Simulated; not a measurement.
SiRu (P2_13), relaxed and computed with several functionals (plane waves, PAW).

| functional | a (Å) | gap (eV) | B₀ by P(V) fit (GPa) |
|---|---|---|---|
| HSE06 | 4.684 | 0.75 | 241 |
| r²SCAN | 4.705 | 0.29 | 222 |
| LDA | 4.664 | 0.22 | 237 |

All cells were relaxed under the symmetry of their starts (and spin orders); stability against distortions was not tested throughout. Rows with no word on spin ran without spin polarisation. Spin–orbit coupling is left out wherever it is not named.

Potentials: the later of the program's two PAW sets.

The program is a plane-wave DFT code.
